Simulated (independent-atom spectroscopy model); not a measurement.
Calculated: specular X-ray reflectivity by Parratt recursion with Névot-Croce roughness and Henke factors; no beam divergence or background; θ is the grazing angle of incidence, not 2θ. Photon energy 10000 eV (λ = 1.2398 Å).

Q: A film of Ag lies on GaN (density 6.15 g/cm³, roughness 0.89 nm). What thickness, density and surface roughness give this curve?

(θ (°), log₁₀ R): (0.100, -0.02), (0.150, -0.03), (0.200, -0.04), (0.250, -0.07), (0.300, -0.14), (0.350, -0.44), (0.400, -1.43), (0.450, -1.50), (0.500, -1.59), (0.550, -2.14), (0.600, -2.64), (0.650, -2.44), (0.700, -2.52), (0.750, -2.94), (0.800, -3.46), (0.850, -3.33), (0.900, -3.29), (0.950, -3.56), (1.000, -4.06), (1.050, -4.23), (1.100, -4.10), (1.150, -4.20), (1.200, -4.56), (1.250, -4.99), (1.300, -4.99), (1.350, -4.96), (1.400, -5.15), (1.450, -5.55), (1.500, -5.85), (1.550, -5.83), (1.600, -5.89), (1.650, -6.15), (1.700, -6.54), (1.750, -6.75), (1.800, -6.77), (1.850, -6.90), (1.900, -7.21), (1.950, -7.56), (2.000, -7.72), (2.050, -7.80)

A: The curve was made with thickness 14.7 nm, density 9.28 g/cm³ and roughness 0.79 nm. In a fit the fringe spacing fixes the thickness, the fringe contrast, and the critical angle where the film's is the higher one, the density, and the decay at high angle the roughness. Three successive clear minima on this grid, from 1.05° to 1.5°, give λ/(2Δsin θ) ≈ 16 nm without a refraction correction.
